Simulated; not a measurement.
Input:

Input:
```yaml
crystal:
  lattice:
    - [-2.51, 2.51, 2.51]
    - [2.51, -2.51, 2.51]
    - [2.51, 2.51, -2.51]
  atoms:
    - { symbol: Ba, position: [0.0, 0.0, 0.0] }
kpoints:
  mp_grid: { grid: [9, 9, 9] }
basis: { xc_grid: 2 }
hamiltonian:
  xc: pbe
  dispersion: d3bj
  pseudopotentials: { paw: { folder: ./paw }, kind: paw }
scf:
  occupations: { method: gaussian, width: 0.1 }
relax:
  f_tol: 0.02
  max_steps: 150
  cell: {}
output: { eigenvalues: true }
```

Output (shortened):

```
Pseudopotential: Ba, paw, valence charge 10
Functional definition: PBE
Crystal: 1 atoms, lattice volume = 63.253 Å³
Basis set: ecut = 420 eV, 1253 PW (Γ), exchange–correlation on 60×60×60 points (8 copies of the dense FFT grid, shifted against one another)
Bands: 9, of which v1, the nominal top of the filled ones, is band 5 counted from 1 (4 counted from 0)
Symmetry: 48 space group operations
Space group: Im-3m (ITA 229), of the structure as read, at distance tolerance 4.0e-5 Å
k-points: 35 of 729
SCF iter   1: F=—  HF=-5949.894036 eV  |F-HF|=—  |Δ(HF+E_count)|=         —  Δρ=4.83e-3  dr2=1.05e-2  ethr=3.10e-3  ⟨swp⟩=7.3  Hψ=2917  notcnv=0
preconditioner: auto → none
SCF iter   2: F=—  HF=-5949.898654 eV  |F-HF|=—  |Δ(HF+E_count)|=   4.62e-3  Δρ=2.37e-3  dr2=2.69e-3  ethr=1.05e-4  ⟨swp⟩=1.1  Hψ=598  notcnv=0
SCF iter   3: F=—  HF=-5949.900985 eV  |F-HF|=—  |Δ(HF+E_count)|=   2.33e-3  Δρ=2.07e-4  dr2=3.35e-5  ethr=2.69e-5  ⟨swp⟩=2.1  Hψ=378  notcnv=0
SCF iter   4: F=—  HF=-5949.901000 eV  |F-HF|=—  |Δ(HF+E_count)|=   1.48e-5  Δρ=4.17e-5  dr2=1.14e-6  ethr=3.35e-7  ⟨swp⟩=2.8  Hψ=489  notcnv=0
SCF iter   5: F=-5949.901000 eV  HF=-5949.901000 eV  |F-HF|=6.04e-9  |Δ(HF+E_count)|=   1.31e-7  Δρ=5.73e-6  dr2=1.71e-8  ethr=1.00e-9  ⟨swp⟩=7.1  Hψ=1940  notcnv=0
SCF 1 converged in 5 iterations: F = -5949.901000 eV  dr2 = 1.71e-8
relax step   1: F+E_penalty+E_count = -5949.90099979 eV  Δ(F+E_penalty+E_count) = +0.000e0 eV  max|allowed force component| = 0.000e0 eV/Å  Δτ_max = 0.0000 Å  P = -0.473 GPa  Ω = 63.253 Å³  (5 SCF iters, dr2 threshold 1.00e-7 eV, accepted)
Crystal: 1 atoms, lattice volume = 62.402 Å³
Basis set: ecut = 420 eV, 1205 PW (Γ), exchange–correlation on 60×60×60 points (8 copies of the dense FFT grid, shifted against one another)
iter 1 solved again at ethr=4.98e-8 eV; its pass at ethr=3.10e-3 eV (dr2=4.98e-6 eV) is discarded
SCF iter   1: F=—  HF=-5949.903254 eV  |F-HF|=—  |Δ(HF+E_count)|=         —  Δρ=1.85e-4  dr2=1.87e-5  ethr=4.98e-8  ⟨swp⟩=3.0  Hψ=3433  notcnv=0
preconditioner: auto → Kerker (q_TF=auto, 2.011 Å⁻¹)
SCF iter   2: F=—  HF=-5949.903256 eV  |F-HF|=—  |Δ(HF+E_count)|=   1.95e-6  Δρ=1.08e-4  dr2=6.44e-6  ethr=4.98e-8  ⟨swp⟩=2.9  Hψ=496  notcnv=0
SCF iter   3: F=-5949.903258 eV  HF=-5949.903258 eV  |F-HF|=8.53e-8  |Δ(HF+E_count)|=   1.99e-6  Δρ=1.08e-5  dr2=6.06e-8  ethr=4.28e-10  ⟨swp⟩=4.8  Hψ=2110  notcnv=0
SCF 2 converged in 3 iterations: F = -5949.903258 eV  dr2 = 6.06e-8
relax step   2: F+E_penalty+E_count = -5949.90325770 eV  Δ(F+E_penalty+E_count) = -2.258e-3 eV  max|allowed force component| = 0.000e0 eV/Å  Δτ_max = 0.0000 Å  P = -0.367 GPa  Ω = 62.402 Å³  energy of the carried Pulay correction = +2.442e-5 eV  (3 SCF iters, …
Crystal: 1 atoms, lattice volume = 59.622 Å³
Basis set: ecut = 420 eV, 1157 PW (Γ), exchange–correlation on 60×60×60 points (8 copies of the dense FFT grid, shifted against one another)
iter 1 solved again at ethr=2.10e-6 eV; its pass at ethr=3.10e-3 eV (dr2=2.10e-4 eV) is discarded
SCF iter   1: F=—  HF=-5949.906459 eV  |F-HF|=—  |Δ(HF+E_count)|=         —  Δρ=6.61e-4  dr2=2.35e-4  ethr=2.10e-6  ⟨swp⟩=2.5  Hψ=3496  notcnv=0
preconditioner: auto → Kerker (q_TF=auto, 2.026 Å⁻¹)
SCF iter   2: F=—  HF=-5949.906473 eV  |F-HF|=—  |Δ(HF+E_count)|=   1.45e-5  Δρ=3.88e-4  dr2=8.50e-5  ethr=2.10e-6  ⟨swp⟩=1.1  Hψ=321  notcnv=0
SCF iter   3: F=—  HF=-5949.906492 eV  |F-HF|=—  |Δ(HF+E_count)|=   1.83e-5  Δρ=4.25e-5  dr2=8.51e-7  ethr=8.50e-7  ⟨swp⟩=2.6  Hψ=480  notcnv=0
SCF iter   4: F=-5949.906493 eV  HF=-5949.906493 eV  |F-HF|=3.65e-8  |Δ(HF+E_count)|=   8.74e-7  Δρ=1.10e-5  dr2=8.90e-8  ethr=1.00e-9  ⟨swp⟩=7.3  Hψ=2015  notcnv=0
SCF 3 converged in 4 iterations: F = -5949.906493 eV  dr2 = 8.90e-8
relax step   3: F+E_penalty+E_count = -5949.90649262 eV  Δ(F+E_penalty+E_count) = -3.235e-3 eV  max|allowed force component| = 0.000e0 eV/Å  Δτ_max = 0.0000 Å  P = +0.013 GPa  Ω = 59.622 Å³  energy of the carried Pulay correction = +1.065e-4 eV  (4 SCF iters, …
Crystal: 1 atoms, lattice volume = 59.622 Å³
iter 1 solved again at ethr=7.41e-8 eV; its pass at ethr=3.10e-3 eV (dr2=7.41e-6 eV) is discarded
SCF iter   1: F=—  HF=-5949.906373 eV  |F-HF|=—  |Δ(HF+E_count)|=         —  Δρ=2.44e-5  dr2=1.08e-7  ethr=7.41e-8  ⟨swp⟩=3.3  Hψ=3954  notcnv=0
preconditioner: auto → Kerker (q_TF=auto, 2.026 Å⁻¹)
SCF iter   2: F=—  HF=-5949.906374 eV  |F-HF|=—  |Δ(HF+E_count)|=   7.85e-7  Δρ=1.38e-5  dr2=4.99e-8  ethr=1.08e-9  ⟨swp⟩=1.8  Hψ=355  notcnv=0
SCF iter   3: F=—  HF=-5949.906374 eV  |F-HF|=—  |Δ(HF+E_count)|=   9.54e-8  Δρ=2.26e-6  dr2=1.85e-9  ethr=4.99e-10  ⟨swp⟩=2.9  Hψ=495  notcnv=0
SCF iter   4: F=—  HF=-5949.906374 eV  |F-HF|=—  |Δ(HF+E_count)|=   2.69e-9  Δρ=2.55e-7  dr2=5.78e-11  ethr=1.85e-11  ⟨swp⟩=2.9  Hψ=496  notcnv=0
SCF iter   5: F=-5949.906374 eV  HF=-5949.906374 eV  |F-HF|=0.00e0  |Δ(HF+E_count)|=  2.91e-11  Δρ=6.93e-8  dr2=2.66e-12  ethr=1.00e-12  ⟨swp⟩=6.3  Hψ=1599  notcnv=0
SCF 4 converged in 5 iterations: F = -5949.906374 eV  dr2 = 2.66e-12
relax step   4: F+E_penalty+E_count = -5949.90637386 eV  Δ(F+E_penalty+E_count) = +1.188e-4 eV  max|allowed force component| = 0.000e0 eV/Å  Δτ_max = 0.0000 Å  P = +0.013 GPa  Ω = 59.622 Å³  stress off target by 1.34e-2 GPa  SCF on the basis re-selected at …
basis re-selected at this cell: Δ(F+E_penalty+E_count) = +1.188e-4 eV, ΔP = +0.001 GPa vs the last step
SCF converged after 5 iterations
Stability not checked: this state was not tested for a lower state beside it, because too few of the mixer's solves of this state at the end of the SCF gave a …
Free energy (F): -5949.906374 eV
Harris-Foulkes:  -5949.906374 eV  (|F-HF|=0.00e0)
Internal energy: -5949.899207 eV  (E = F + TS)
E sigma→0 (E₀):  -5949.902791 eV
Entropy (-TS):   -0.007166 eV (-7.166 meV/atom)
Fermi energy:    6.284016 eV
--- Per-component energies (eV) ---
  E_band       = -79.781535
  E_kinetic    = 157.433959
  E_local      = -389.858446  (includes V_loc(G=0)·N_el)
  E_nonlocal   = 93.321938
  E_hartree    = 113.569435
  E_xc         = -196.360980
  E_vxc        = -125.754463  (∫ρ·V_xc dr)
  E_paw        = -5195.458185  (= ΣΔE_a)
  E_vpaw       = -42.063397  (= ΣTr[D̂ρ^β])
  E_aug_tail   = -0.000002  (compensation charges beyond the density's cutoff)
  E_ewald      = -532.336732
  E_disp       = -0.210194  (pairwise vdW)
  E_smearing   = -0.007166  (= −TS)
  E_closure    = 0.000000  (closes the sum)
  Σ components = -5949.906374   (vs F -5949.906374, Δ=0.00e0)
  [band-id]    e_kinetic+e_local+e_nonlocal+2·e_hartree+e_vxc+e_vpaw+e_augmentation_tail = -79.781542   (vs E_band -79.781535, Δ=-6.86e-6)
--- Forces (eV/Å), atoms counted from 1 ---
  atom   1  Ba     0.00000000     0.00000000     0.00000000
  max |Σ_I F_I| component: 0.0 eV/Å
--- Stress (GPa, compression-positive) ---
        0.013406       0.000000       0.000000
        0.000000       0.013406       0.000000
        0.000000       0.000000       0.013406
  P = ⅓ Tr σ = 0.0134 GPa (0.134 kbar)
--- Band table (eV; the first three rows and the last of 35) ---
  k-point 0: bands = ["-22.5077", "-7.4217", "-7.4217", "-7.4217", "3.5066", "8.1719", "8.1719", "8.1719", "9.6460"]
  k-point 1: bands = ["-22.5013", "-7.4911", "-7.4428", "-7.4223", "3.7499", "7.9659", "8.0296", "8.4075", "9.3247"]
  k-point 2: bands = ["-22.4850", "-7.6599", "-7.4953", "-7.4236", "4.3814", "7.5503", "7.5532", "9.0889", "9.3034"]
  k-point 34: bands = ["-22.4145", "-7.8004", "-7.7876", "-7.7876", "5.7191", "5.7400", "9.9614", "9.9614", "10.2491"]
--- Relaxed structure (3 steps of the walk, 3 accepted, 1 SCFs on fresh bases) ---
  F+E_penalty+E_count = -5949.90637386 eV   max|allowed force component| = 0.000e0 eV/Å   (the final SCF, on the basis selected at the relaxed cell)
  cell:  # Å, volume = 59.6219 Å³
    - [-2.4610208331985612, 2.4610208331985612, 2.4610208331985612]
    - [2.4610208331985612, -2.4610208331985612, 2.4610208331985612]
    - [2.4610208331985612, 2.4610208331985612, -2.4610208331985612]
  atoms:
    - { symbol: Ba, position: [0.0, 0.0, 0.0] }
```

Cost: about 6 core-seconds (a rough figure) on shared cores.

The PBE+D3(BJ) relaxation kept the symmetry of its start. The pairwise dispersion correction was not fitted to metals. Spin–orbit coupling is left out wherever it is not named.

Potentials: the earlier of the program's two PAW sets.

The program is a plane-wave DFT code.
